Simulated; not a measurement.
In PBEsol (plane waves, PAW), Ca4Sb2O in the tetragonal phase (I4/mmm; Ca on 4e, Ca on 4c, Sb on 4e, O on 2b) relaxes to a = 4.640 Å, c = 16.124 Å. Against the elements it lies at -162 kJ/mol of atoms, with no fitted shifts.

The Kohn–Sham gap is 0.81 eV (indirect). The valence maximum lies at Γ and the conduction minimum at M. HSE06 on the same cell gives 1.51 eV. Gap from PBEsol with spin–orbit coupling: 0.63 eV. The electron mass is 0.15, 0.15, 1.1 mₑ (principal values).

An equation-of-state fit gives a bulk modulus of 53.3 GPa. The relaxed-ion elastic constants in GPa are C11 = 111, C12 = 26.3, C13 = 28.3, C33 = 94.9, C44 = 28.6, C66 = 44.5. The elastic constants imply a Debye temperature near 335 K. Perturbation theory gives ε∞ = 9.63 (xx = yy), 8.51 (zz). Born charges are Ca +2.26 to +2.40, Sb -3.04, O -3.23 e. Bader charges are Ca +1.32 to +1.36, Sb -1.93, O -1.49 e.

The first step of the workflow began from a Materials Project structure, measured or hypothetical; the Crystallography Open Database files this formula in space group No. 139, but the cells were not matched. Its standing as an ambient phase is unchecked. Symmetry was held in the PBEsol relaxation; its stability against distortions is not shown here. The references are the lowest solids computed at this level, not always the standard phases (solids in place of the gases). Spin–orbit coupling is left out wherever it is not named.

Potentials: the later of the program's two PAW sets.
